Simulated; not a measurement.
Values for one crystal, relaxed and computed with DFT-r²SCAN with PAW potentials; other levels are named.

```yaml
volume_per_atom: 22.26 Å³
electronic_character: metallic (no gap)
Bulk modulus (Birch–Murnaghan fit): 48.9 GPa
Formation energy from the elements (no fitted shifts): -35 kJ/mol of atoms
Gap with spin–orbit coupling: none (metallic)
Density of states at the Fermi level: 0.81 states/eV per atom (mean over ±0.08 eV)
Pressure derivative B′: 4.5
```

Problem. Which of these materials gives this?
(A) TbGa3Ru, Pm-3m (Tb on 3c, Ga on 1b, Ga on 8g, Ru on 3d)
(B) NdTl, CsCl type
(C) YbPb, L1₀ or tetragonal B2
(D) YbZn, CsCl type

Solution. D, YbZn, CsCl type

The workflow started from an entry of the Crystallography Open Database (COD). Its standing as an ambient phase is unchecked. The r²SCAN relaxation kept the symmetry of its start; whether a distortion lowers the energy is not shown. The workflow began spin-polarised and lost its moments. The 4f shell of Yb is nearly full (13.8 electrons). The 4f shell is in the valence. No Hubbard U is applied. The references are the lowest solids computed at this level, not always the standard phases. Spin–orbit coupling is left out wherever it is not named.

Potentials: the later of the program's two PAW sets.
